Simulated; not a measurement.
Sr:
```xyz
1
Lattice="-2.2858 2.2858 2.2858 2.2858 -2.2858 2.2858 2.2858 2.2858 -2.2858" Properties=species:S:1:pos:R:3 pbc="T T T"
Sr     0.0000     0.0000     0.0000
```

Relaxed with LDA. Special points in fractions of this cell's reciprocal vectors: Γ (0.000, 0.000, 0.000); H (0.500, -0.500, 0.500); N (0.000, 0.000, 0.500); P (0.250, 0.250, 0.250).

Problem. List the band energies nearest the Fermi level at these points for the unnamed program at the LDA level (PAW).

Solution. In eV from the Fermi level; about four levels below and three above (degenerate sets whole), none deeper than 8.9 eV; points with the same levels are listed once.

| k | below | above |
|---|---|---|
| Γ | -3.81 | 2.50 2.50 2.50 |
| H | -0.29 -0.29 | 4.24 4.24 4.24 |
| N | -1.09 | 0.56 1.19 3.87 |
| P | – | 0.44 0.44 0.44 |

Space group Im-3m (bcc (W type)). This is a known high-temperature phase of the composition, computed here at zero pressure and temperature. Symmetry was held in the LDA relaxation; whether a distortion lowers the energy is not shown. The volume lies over 15 % below that of the usual cell of this phase: another minimum, or an error of the functional. Spin–orbit coupling is left out wherever it is not named.

Potentials: the earlier of the program's two PAW sets. The files were generated under PBE; for other functionals the program regenerates the frozen cores, and for LDA and PBEsol the local potential too.
